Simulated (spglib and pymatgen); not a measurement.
Space group P2/c (No. 13); a = 6.481 Å, b = 7.585 Å, c = 6.261 Å, α = γ = 90.00°, β = 108.53°

| atom | site | symmetry | x | y | z |
|---|---|---|---|---|---|
| Zr | 2e | 2 | 0.0000 | 0.1632 | 0.2500 |
| Cl | 4g | 1 | 0.2509 | 0.3588 | 0.4780 |
| Cl | 4g | 1 | 0.2232 | 0.1054 | 0.9967 |

Question: What layers does a cut along (110) meet, and what is the surface unit cell?

Answer: Surface mesh 6.261 Å × 9.977 Å, angle 101.9°, area 61.12 Å². The stacking repeats (up to a lateral shift) every 4.775 Å. Layers (atoms within 0.1 Å grouped), per mesh:

```tsv
layer	height (Å)	atoms	formal charge	gap to next (Å)
1	0.00	Cl	-1	0.29
2	0.29	Cl	-1	0.79
3	1.08	Zr	+4	0.24
4	1.32	Cl2	-2	1.08
5	2.40	Cl2	-2	0.24
6	2.64	Zr	+4	0.79
7	3.43	Cl	-1	0.29
8	3.73	Cl	-1	1.05
```

With formal charges Zr +4, Cl -1: the layers are charged, but a repeat unit that starts at layer 5 has no dipole, Tasker type II (non-polar for that cut).

Coordinates from mp-569175 of the Materials Project (computed, not measured). Worked out with spglib and pymatgen to 0.01 Å.
